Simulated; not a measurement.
B:
```yaml
crystal:
  lattice:
    - [2.91652, 0.00000, 0.00000]
    - [0.00000, 5.05522, 0.00000]
    - [0.00000, 0.00000, 26.00000]
  atoms:
    - { symbol: B, position: [0.00000, 0.32793, 0.50000] }
    - { symbol: B, position: [0.00000, 0.67207, 0.50000] }
    - { symbol: B, position: [0.50000, 0.16229, 0.50000] }
    - { symbol: B, position: [0.50000, 0.50000, 0.50000] }
    - { symbol: B, position: [0.50000, 0.83771, 0.50000] }
```
The layer is periodic in x and y and isolated along z.

Relaxed with r²SCAN+D4.

Problem. Decompose the optical modes at Γ and say which are infrared and Raman allowed.

Solution. Point group mmm: 2Ag + 2B1g + 2B1u + 2B2u + 2B3g + 2B3u. Infrared: B1u, B2u, B3u. Raman: Ag, B1g, B3g.

Problem. Assign frequencies (DFPT, plane-wave PAW r²SCAN+D4).

Solution. B3g 115, B1u 345, B1u 410, B1g 418, B3g 571, B3u 679, Ag 780, B2u 794, B2u 944, B1g 999, B3u 1045, Ag 1123 cm⁻¹.

Space group Pmmm (β12 borophene-type). The layer was typed in or built on a layer type; whether it exists free-standing was not checked. It is flat by the symmetry kept. The r²SCAN+D4 relaxation kept the symmetry of its start; whether a distortion lowers the energy is not shown. As this level gives no gap, phonon frequencies hold no LO–TO term and depend on the k-mesh and smearing (Fermi–Dirac, 0.1 eV here).

Potentials: the later of the program's two PAW sets.
